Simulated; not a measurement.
One crystal and one scan (energy against volume) at two levels, PBEsol (plane waves to 420 eV, PAW, scalar-relativistic) and PBE (plane waves to 420 eV, PAW, scalar-relativistic), each from its own relaxed cell and on its own mesh. The cell shown is that of PBEsol.

hypothetical Ag (diamond)

```
Ag
1.0
    0.00000     3.01914     3.01914
    3.01914     0.00000     3.01914
    3.01914     3.01914     0.00000
Ag
2
Cartesian
  4.52870   4.52870   4.52870
  3.01914   3.01914   3.01914
```

Equation-of-state scan: isotropic scaling of the cell above, V₀ being its volume. Symmetry pins the atoms to their sites.

The energy includes the smearing's −TS. Ag was placed on the diamond prototype; in this space group it isn't among the measured cells at hand, so it is a hypothetical phase, unless it forms under other conditions; the measured ambient cells at hand have space group No. 225. Ag was relaxed with its symmetry unable to fall. Percentages come from the unrounded values. Both scans cover V/V₀ from 0.940 to 1.060.

Results of PBEsol:

* **Lattice constant a (Å)**: 6.038
* **Pressure at the smallest volume (GPa)**: 3.1
* **Energy cost of the largest compression (meV/atom)**: 15
* **Energy cost of the largest expansion (meV/atom)**: 11
* **Bulk modulus B₀ (third-order Birch-Murnaghan fit) (GPa)**: 41.6
* **Pressure for 5 % compression (fit) (GPa)**: 2.5

**Question.** Estimate the PBE values.

**Answer.** 
| quantity | PBE | PBEsol − PBE |
|---|---|---|
| Lattice constant a (Å) | 6.218 | -0.180 (-2.9 %) |
| Pressure at the smallest volume (GPa) | 2.2 | +0.9 (+37 %) |
| Energy cost of the largest compression (meV/atom) | 12 | +3 |
| Energy cost of the largest expansion (meV/atom) | 9 | +2 |
| Bulk modulus B₀ (third-order Birch-Murnaghan fit) (GPa) | 30.2 | +11.4 (+38 %) |
| Pressure for 5 % compression (fit) (GPa) | 1.8 | +0.7 |

PBEsol gives the higher value for: pressure at the smallest volume; energy cost of the largest compression; energy cost of the largest expansion; bulk modulus B₀; pressure for 5 % compression. PBEsol gives the lower value for: lattice constant a. Neither level is exact: the differences show how much the result hangs on the functional.

(Under strain, the slope of the energy per volume gives the stress and its curvature an elastic modulus.)
